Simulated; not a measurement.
TiS$_{2}$:
```yaml
crystal:
  lattice:
    - [3.41483, 0.00000, 0.00000]
    - [-1.70742, 2.95733, 0.00000]
    - [0.00000, 0.00000, 5.78888]
  atoms:
    - { symbol: Ti, position: [0.00000, 0.00000, 0.00000] }
    - { symbol: S, position: [0.33333, 0.66667, 0.24214] }
    - { symbol: S, position: [0.66667, 0.33333, 0.75786] }
```

Relaxed with r²SCAN+D4. r²SCAN+D4 (plane waves, PAW) gives a gap of 0.17 eV.

What gap does HSE06 give on the same cell (PAW)?

0.65 eV, 0.48 eV more. The hybrid was solved on a coarser mesh and at special points; its gap is the smallest among all of these.

```json
[
 {"k": "Γ", "v1 r²SCAN+D4": "0.00", "c1 r²SCAN+D4": "0.62", "v1 HSE06": "…", "c1 HSE06": "…"},
 {"k": "A", "v1 r²SCAN+D4": "-0.13", "c1 r²SCAN+D4": "0.61", "v1 HSE06": "…", "c1 HSE06": "…"},
 {"k": "K", "v1 r²SCAN+D4": "-2.50", "c1 r²SCAN+D4": "1.32", "v1 HSE06": "-2.81", "c1 HSE06": "2.02"},
 {"k": "H", "v1 r²SCAN+D4": "-2.35", "c1 r²SCAN+D4": "1.34", "v1 HSE06": "…", "c1 HSE06": "…"},
 {"k": "M", "v1 r²SCAN+D4": "-1.69", "c1 r²SCAN+D4": "0.41", "v1 HSE06": "…", "c1 HSE06": "…"},
 {"k": "L", "v1 r²SCAN+D4": "-1.41", "c1 r²SCAN+D4": "0.17", "v1 HSE06": "-1.60", "c1 HSE06": "0.65"}
]
```

Top valence (v1) and lowest conduction level (c1) in eV from each method's valence maximum (which need not be a listed point): supply the withheld HSE06 values.


- Γ, v1 HSE06: 0.00
- Γ, c1 HSE06: 1.17
- A, v1 HSE06: -0.14
- A, c1 HSE06: 1.15
- M, v1 HSE06: -1.88
- M, c1 HSE06: 0.88
- H, v1 HSE06: -2.63
- H, c1 HSE06: 2.05

Cost on shared cores: the r²SCAN+D4 run (SCF on a 9×9×5 mesh, then bands and DOS) about 30 core-seconds (a rough figure), the HSE06 run (SCF on 7×7×4, then a few points) about 2.0 core-minutes (a rough figure); the tasks are unlike.

Space group P-3m1 (CdI2 type). The cell was relaxed with r²SCAN+D4 under the symmetry of its start; phonons on a q-mesh show no instability. The run is not spin-polarised.

Potentials: the later of the program's two PAW sets.
